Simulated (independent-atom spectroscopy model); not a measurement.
## X-ray reflectivity of CoSi₂ / InP

Calculated: specular X-ray reflectivity by Parratt recursion with Névot-Croce roughness and Henke factors; no beam divergence or background; θ is the grazing angle of incidence, not 2θ. Photon energy 17479.3 eV; layers from the top.

| layer | density (g/cm³) | thickness (nm) | roughness of its top (nm) |
| --- | --- | --- | --- |
| CoSi₂ | 4.33 | 6.81 | 0.22 |
| InP | 4.81 | substrate | 0.13 |

```csv
θ (°),log₁₀ R
0.1,-0.02
0.15,-0.76
0.2,-1.62
0.25,-2.12
0.3,-2.49
0.35,-2.79
0.4,-3.05
0.45,-3.27
0.5,-3.48
0.55,-3.66
0.6,-3.82
0.65,-3.98
0.7,-4.12
0.75,-4.26
0.8,-4.39
0.85,-4.51
0.9,-4.63
0.95,-4.74
1,-4.85
1.05,-4.96
1.1,-5.07
1.15,-5.16
1.2,-5.26
1.25,-5.36
1.3,-5.45
1.35,-5.55
1.4,-5.64
1.45,-5.73
1.5,-5.81
1.55,-5.90
1.6,-5.99
1.65,-6.08
1.7,-6.16
1.75,-6.25
1.8,-6.33
1.85,-6.41
1.9,-6.50
1.95,-6.59
2,-6.67
2.05,-6.75
```

The reflectivity stays below one half from 0.15° on. Away from its ends the grid shows no minima deeper than 0.02 in log₁₀ R, and log₁₀ R is -6.8 at 2.05°.
